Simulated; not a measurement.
MgSe:
```
CELL_PARAMETERS angstrom
      0.00000     2.93568     2.93568
      2.93568     0.00000     2.93568
      2.93568     2.93568     0.00000
ATOMIC_POSITIONS crystal
  Mg 0.00000 0.00000 0.00000
  Se 0.75000 0.75000 0.75000
```

Cartesian axes are those of the cell as given.

Task: Give the proper piezoelectric stress tensor with relaxed ions from LDA in a plane-wave PAW code.

Result: In C/m², rows x, y, z, Voigt columns; mesh uncertainty up to 0.00.
```
 0.00   0.00   0.00  -0.25   0.00   0.00
 0.00   0.00   0.00   0.00  -0.25   0.00
 0.00   0.00   0.00   0.00   0.00  -0.25
```

The elastic tensor of the same run (GPa):

```json
[
 {"": "1", "1": "62.4", "2": "45.1", "3": "45.1", "4": "0.0", "5": "0.0", "6": "0.0"},
 {"": "2", "1": "45.1", "2": "62.4", "3": "45.1", "4": "0.0", "5": "0.0", "6": "0.0"},
 {"": "3", "1": "45.1", "2": "45.1", "3": "62.4", "4": "0.0", "5": "0.0", "6": "0.0"},
 {"": "4", "1": "0.0", "2": "0.0", "3": "0.0", "4": "23.4", "5": "0.0", "6": "0.0"},
 {"": "5", "1": "0.0", "2": "0.0", "3": "0.0", "4": "0.0", "5": "23.4", "6": "0.0"},
 {"": "6", "1": "0.0", "2": "0.0", "3": "0.0", "4": "0.0", "5": "0.0", "6": "23.4"}
]
```

Task: Convert to strain constants d = e·S.

Result: In pC/N:
```
  0.0    0.0    0.0  -10.6    0.0    0.0
  0.0    0.0    0.0    0.0  -10.6    0.0
  0.0    0.0    0.0    0.0    0.0  -10.6
```

Space group F-43m (zinc blende). The first step of the workflow began from a Materials Project structure, measured or hypothetical; the Crystallography Open Database copy checked does not list it. COD files the formula under space group No. 225. Its standing as an ambient phase is unchecked. The LDA relaxation kept the symmetry of its start; its stability against distortions is not shown here. Signs of piezoelectric constants follow the polarity of the cell as given.

Potentials: the later of the program's two PAW sets.
